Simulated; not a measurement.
## ZrIn: distorted cells

All numbers below come from DFT PBE, scalar-relativistic, plane waves, PAW.

Cutoff 420 eV; k points 14×14×10 on the computed 2-atom cell (Γ-centred); Gaussian smearing, width 0.10 eV; no spin polarisation.

Reference cell:

```
CELL_PARAMETERS angstrom
3.14065 0.00000 0.00000
0.00000 3.14065 0.00000
0.00000 0.00000 4.45410
ATOMIC_POSITIONS crystal
Zr 0.00000 0.00000 0.00000
In 0.50000 0.50000 0.50000
```

Each variant moves atoms of this cell by the vectors given, if any (Å), and then applies a symmetric strain (tensor components, Cartesian axes). The reference cell isn't relaxed at this level. Energies are per atom at zero smearing, counted from the lowest variant. Pressure is positive in compression.

1. strain (xx yy zz yz xz xy, %) 8.00 8.00 -1.00 0.00 0.00 0.00
2. strain (xx yy zz yz xz xy, %) 0.97 0.97 -0.53 0.00 0.00 0.00
3. strain (xx yy zz yz xz xy, %) 1.61 1.61 10.61 0.00 0.00 0.00
4. strain (xx yy zz yz xz xy, %) 3.82 3.82 6.82 0.00 0.00 0.00

```json
{"result": "A", "ΔE (meV/atom)": "0.0", "P (GPa)": "-0.31"}
{"result": "B", "ΔE (meV/atom)": "119.1", "P (GPa)": "-9.35"}
{"result": "C", "ΔE (meV/atom)": "101.7", "P (GPa)": "-9.07"}
{"result": "D", "ΔE (meV/atom)": "108.9", "P (GPa)": "-8.51"}
```

Task: Which variant gave which result?

Result: A is 2, B is 1, C is 4, D is 3. The pressure falls as the cell grows: from the smallest volume to the largest the variants are 2, 3, 4, 1.

Run times: 4 timed runs behind this (PBE single point; inputs of 2 atoms) took 9.1 to 16 s of wall time each, on one thread (processor not recorded). Launch command: `dft run input.yaml --threads 1 --pin off --max-ram 1331MiB --backend cpu --events-out ev --progress --plain --runs-dir out`. The program was a development build.
